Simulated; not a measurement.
**AcI (space group P6_3/mmc, from a cell of LaI)**

Computed with an electronic-structure code (plane waves, PAW, 600 eV cutoff): PBEsol, scalar-relativistic, no spin polarisation, 10×10×4 k-mesh, Gaussian smearing of 0.05 eV; PAW files: the program's generated set soft_2.

```xyz
4
Lattice="3.9876 0.0000 0.0000 -1.9938 3.4533 0.0000 0.0000 0.0000 10.2066" Properties=species:S:1:pos:R:3 pbc="T T T"
Ac    0.0000    0.0000    0.0000
Ac    0.0000    0.0000    5.1033
I     0.0000    2.3022    2.5517
I     1.9938    1.1511    7.6550
```

The cell came from substitution into a structure type; whether the compound takes it is for experiment to say.

The run above is the reference. The same cell was run again with other input settings; several of them aren't fit for production, so the rows show the settings' effect and aren't properties of the material.

```tsv
keys changed	outcome	ΔE (meV/atom)	P (GPa)	gap on the mesh (eV)	cell moment (μB)	largest force component (eV/Å)	SCF iterations	rough core-seconds	new warnings
none (reference)	converged	0.0	0.0	metal	–	0.000	–	–	–
scf.mixing.preconditioner: "kerker"; accuracy: "high"	converged	0.0	0.0	metal	–	0.000	12	50	–
basis.ecutrho_ratio: 5 → 6	converged	0.0	0.0	metal	–	0.000	10	30	–
```

ΔE is the energy with the smearing extrapolated to zero. It is left out where the change alters the Hamiltonian or the spin treatment. The varied runs start from atomic densities (corrected by the program's trained start where that serves), with the default search for lower states unless a row changes it.

What happens with these changes: kpoints.mp_grid.grid: [10, 10, 4] → [8, 8, 3]; hamiltonian.hubbard: {"sites": [{"species": "Ac", "l": "f", "u_eff": 3.0}], "double_counting": "fll"}?

outcome converged, P (GPa) 1.7, gap on the mesh (eV) metal, largest force component (eV/Å) 0.000, SCF iterations 10, rough core-seconds 19, new warnings filled band counts differ across k points.

Of the reference: These numbers lack spin–orbit coupling.

Hardware for the timed runs behind this: 4 threads of Arm Neoverse V2. The hosts were shared, and the program was a development build.
